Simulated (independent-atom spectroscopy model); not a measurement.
Model calculation of the refractive index n = 1 − δ + i β from Henke atomic scattering factors, independent atoms; the tables cover 30 eV to 30 keV.

The intended calculation: La₃SmFe₄O₁₂, density 6.546 g/cm³, photon energy 1486.7 eV.

Q: The run returned δ = 4.719e-05 and β = 1.769e-05. What was wrong with the input?

A: The density was typed ten times too small, and δ and β scale with it. The sound input gives δ = 4.719e-04 and β = 1.769e-04. The typed input was:

```yaml
formula: La3SmFe4O12
density: 0.6546   # g/cm3
photon_energy: 1486.7   # eV
```
